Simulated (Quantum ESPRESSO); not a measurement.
```yaml
crystal:
  lattice:
    - [0.00000, 4.09724, 4.09724]
    - [4.09724, 0.00000, 4.09724]
    - [4.09724, 4.09724, 0.00000]
  atoms:
    - { symbol: Na, position: [0.75000, 0.75000, 0.75000] }
    - { symbol: Na, position: [0.25000, 0.25000, 0.25000] }
    - { symbol: Na, position: [0.50000, 0.50000, 0.50000] }
    - { symbol: Ga, position: [0.00000, 0.00000, 0.00000] }
    - { symbol: F, position: [0.76702, 0.23298, 0.23298] }
    - { symbol: F, position: [0.23298, 0.76702, 0.76702] }
    - { symbol: F, position: [0.23298, 0.76702, 0.23298] }
    - { symbol: F, position: [0.76702, 0.23298, 0.76702] }
    - { symbol: F, position: [0.23298, 0.23298, 0.76702] }
    - { symbol: F, position: [0.76702, 0.76702, 0.23298] }
```
The cell comes from the Materials Project (a computed structure). It is Na3GaF6 in Fm-3m; whether this form has been observed was not checked. Stability against distortions was not tested.

With PBE (a modified build of Quantum ESPRESSO; gradients by PAW reconstruction on its ground state; JTH PAW datasets, 30 Ha):

```json
[
 {"quantity": "Vzz F (a.u.)", "PBE": "0.804"}
]
```

Cores are frozen. Against all-electron runs on small test molecules, this scheme's |Vzz| missed by −6 to +4 % (−29 % in KF) on F.

### Question
What does the LDA, on its own JTH datasets and the same geometry, give?

### Answer
| quantity | LDA | LDA − PBE |
|---|---|---|
| Vzz F (a.u.) | 0.823 | +0.019 |

As single numbers, gradients under 0.02 a.u. lie near what cutoff and mesh leave (some 0.003 a.u. in our sweeps).
